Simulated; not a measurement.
AlAs:
```xyz
2
Lattice="0.0000 2.8382 2.8382 2.8382 0.0000 2.8382 2.8382 2.8382 0.0000" Properties=species:S:1:pos:R:3 pbc="T T T"
Al     0.0000     0.0000     0.0000
As     1.4191     1.4191     1.4191
```

Cartesian axes are those of the cell as given.

**Question.** Give the high-frequency dielectric tensor and the Born effective charge tensors of the independent atoms from DFPT, DFT-r²SCAN with PAW potentials.

**Answer.** 
ε∞:
```
8.21  0.00  0.00
0.00  8.21  0.00
0.00  0.00  8.21
```
Z* of atom 1 (Al), rows: field, columns: displacement, in e:
```
2.17  0.00  0.00
0.00  2.17  0.00
0.00  0.00  2.17
```
Z* of atom 2 (As), rows: field, columns: displacement, in e:
```
-2.17   0.00   0.00
 0.00  -2.17   0.00
 0.00   0.00  -2.17
```

Static charges for comparison (Bader): Al1 +2.08, As2 -2.08 e. Born charges measure polarisation by displacement and can exceed these by far.

Space group F-43m (zinc blende). The r²SCAN relaxation kept the symmetry of its start. Scalar-relativistic: spin–orbit coupling is off unless named, which matters more the heavier the elements.

Potentials: the earlier of the program's two PAW sets. The files were generated under PBE; for other functionals the program regenerates the frozen cores, and for LDA and PBEsol the local potential too.
